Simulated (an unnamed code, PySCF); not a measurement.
# C2H5I (SMILES CCI): properties at several levels of theory

**Molecular properties.** Dipole moment: 2.03 D (B3LYP/def2-TZVPD, PySCF) [1]. Dipole moment: 2.01 D (PBE/def2-TZVPD, PySCF) [1]. Highest occupied level: -6.98 eV (B3LYP/def2-TZVPD, PySCF) [1]. Highest occupied level: -6.08 eV (PBE/def2-TZVPD, PySCF) [1]. Mean static polarisability: 64.3 bohr³ (B3LYP/def2-TZVPD, PySCF) [1]. Mean static polarisability: 65.8 bohr³ (PBE/def2-TZVPD, PySCF) [1]. Orbital gap: 5.83 eV (B3LYP/def2-TZVPD, PySCF) [1]. Orbital gap: 4.30 eV (PBE/def2-TZVPD, PySCF) [1]. Atomisation energy: 667.8 kcal/mol (CCSD(T)/CBS(def2-TZVPP,def2-QZVPP) + [CCSDT(Q) - CCSD(T)]/def2-SVP, the unnamed code) [2].

[1] gas phase, geometry PBE0-D3(BJ)/def2-SVP. [2] electronic, to ground-state atoms. No spin-orbit coupling.

Read each number with its level of theory.
